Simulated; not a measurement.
**HfAu: what symmetry allows forces and stress to be**

```xyz
4
Lattice="3.5166 0.0000 0.0000 0.0000 3.5166 0.0000 0.0000 0.0000 6.0006" Properties=species:S:1:pos:R:3 pbc="T T T"
Hf    0.0000    1.7583    5.2442
Hf    1.7583    0.0000    0.7564
Au    0.0000    1.7583    2.2322
Au    1.7583    0.0000    3.7684
```

Level of theory: DFT PBE, scalar-relativistic, plane waves, PAW.

Settings: cutoff 420 eV, Γ-centred mesh 10×10×6 on the computed 4-atom cell, Gaussian smearing of 0.10 eV; no spin polarisation.

This distorted cell has space group P4/nmm, with 16 operations.

Without a calculation: in which directions can each atom feel a force?

A force must be left unchanged by every operation that keeps its atom in place, so it lies in the space that those operations leave fixed. Atoms that the group maps onto each other feel forces of one size.
```
atom site symmetry operations at the site equivalent to atom allowed force (Cartesian)
 Hf1            4mm                       8                   1   along (0.00, 0.00, 1.00)
 Hf2            4mm                       8                   1   along (0.00, 0.00, 1.00)
 Au3            4mm                       8                   3   along (0.00, 0.00, 1.00)
 Au4            4mm                       8                   3   along (0.00, 0.00, 1.00)
```

That leaves 2 independent force components of 12. A relaxation in this cell that keeps the symmetry moves the atoms in these directions alone.

And the stress tensor?

It must be invariant under the point group, which leaves 2 independent components: yz, xz, xy vanish; xx = yy.

Do the computed values obey this?

Yes. Forces (eV/Å):
```
Hf1  0.000  0.000 -2.466
Hf2  0.000  0.000  2.466
Au3  0.000  0.000 -0.045
Au4  0.000  0.000  0.045
```

Stress (GPa, compression positive, xx yy zz yz xz xy): 6.95 6.95 14.40 0.00 0.00 0.00. The program imposes the same operations on density, forces and stress, so this confirms the analysis and is no independent test of the calculation.

Spin–orbit coupling is left out, which can shift energies with elements as heavy as these.

Run time: the PBE single point behind this (4 atoms in its input) took 18 s of wall time on one thread (processor not recorded). Launch command: `dft run input.yaml --threads 1 --pin off --max-ram 1331MiB --backend cpu --events-out ev --progress --plain --runs-dir out`. The program was a development build.
